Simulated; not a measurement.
CoCl2 at several levels of theory

One geometry, relaxed with PBE+D3(BJ), and single points on it; plane waves with PAW potentials, scalar-relativistic unless the row names spin-orbit coupling. Collinear spin, ending at 3.0 μB a primitive cell. Meshes are on the primitive cell of 3 atoms. Gaps are the least over mesh and band path; pressure is positive in compression. Smearing is Gaussian, 0.02 eV. Rows that don't name D3 lack it, which shows in their pressure.

```
Co Cl
1.0
     1.74753    1.00893    6.22706
    -1.74753    1.00893    6.22706
     0.00000   -2.01787    6.22706
Co Cl
1 2
Direct
  0.00000 0.00000 0.00000
  0.59510 0.59510 0.59510
  0.40490 0.40490 0.40490
```

| level | cutoff (eV) | k mesh | gap (eV) | pressure (GPa) | largest moment (μB) | rough cost with bands (core-min) |
| --- | --- | --- | --- | --- | --- | --- |
| PBE+D3(BJ) | 420 | 12×12×12 | 0.33 | 0.0 | 2.50 | 1.9 |

**Question.** What do r2SCAN, PBEsol give on the same cell?

**Answer.**
```
 level cutoff (eV) k mesh gap (eV) pressure (GPa) largest moment (μB) rough cost with bands (core-min)
r2SCAN          500  12×12×12      1.50             1.4                 2.60                                 7
PBEsol          420  12×12×12      0.02            -2.1                 2.48                               2.7
```

The state reached may not be the lowest one. The cell holds one magnetic atom, so it can only be ferromagnetic; an antiferromagnetic order may lie lower. An atom lies near a switch of its D3 coefficient C6 between reference coordination numbers, so the dispersion energy changes steeply there and can make or shift the minimum.

Hardware for the timed runs behind this: one thread of Arm Neoverse V1. The hosts were shared with other jobs. The program was a development build.
